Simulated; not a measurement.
**ZrO$_{2}$, first-principles data**

ZrO$_{2}$:
```
CELL_PARAMETERS angstrom
      7.67455     0.00000     0.00000
      0.00000     3.44666     0.00000
      0.00000     0.00000     5.41854
ATOMIC_POSITIONS crystal
  Zr 0.83069 0.25000 0.14453
  Zr 0.16931 0.75000 0.85547
  Zr 0.66931 0.75000 0.64453
  Zr 0.33069 0.25000 0.35547
  O  0.10994 0.25000 0.10810
  O  0.89006 0.75000 0.89190
  O  0.39006 0.75000 0.60810
  O  0.60994 0.25000 0.39190
  O  0.35644 0.75000 0.12992
  O  0.64356 0.25000 0.87008
  O  0.14356 0.25000 0.62992
  O  0.85644 0.75000 0.37008
```

Space group Pnma (No. 62); conventional cell a = 7.675 Å, b = 3.447 Å, c = 5.419 Å, α = 90.00°, β = 90.00°, γ = 90.00°.

Method: r²SCAN (plane waves, PAW). Structure relaxed to zero pressure with the same functional. Other levels are named where they apply.

Cell and energy:

```yaml
volume_per_atom: 11.94 Å³
density: 5.71 g/cm³
Formation energy from the elements (no fitted shifts): -356 kJ/mol-atom
```

Electronic structure:

```yaml
band_gap: 4.68 eV (indirect)
valence_band_maximum: on the Y–Γ line, 22 % of the way from Y (k = 0.000, 0.391, 0.000 in fractions of the reciprocal vectors)
conduction_band_minimum: at Γ
smallest_direct_gap_on_the_standard_path: 4.82 eV
electron_effective_mass: 1.1, 1.5, 6.0 mₑ (principal values)
Electron effective mass with spin–orbit coupling: 1.1, 1.5, 6.1 mₑ (principal values)
hole_effective_mass: 1.3, 3.2, 4.2 mₑ (principal values)
Hole effective mass with spin–orbit coupling: 1.3, 3.2, 4.2 mₑ (principal values)
HSE06 gap on the r²SCAN cell: 5.80 eV
Gap with spin–orbit coupling: 4.68 eV
```

Mechanics:

```yaml
Bulk modulus (Birch–Murnaghan fit): 166 GPa
Pressure derivative B′: 4.5
```

Charges:

```yaml
bader_charges: Zr +2.68, O -1.36 to -1.31 e
```

The first step of the workflow began from a Materials Project structure, measured or hypothetical; the Crystallography Open Database copy checked does not list it. It is not the phase usual at ambient conditions (space group No. 14). Symmetry was held in the r²SCAN relaxation; whether a distortion lowers the energy is not shown. The run is not spin-polarised. The references are the lowest solids computed at this level, not always the standard phases (solids in place of the gases). Spin–orbit coupling is left out wherever it is not named.

Potentials: the later of the program's two PAW sets.
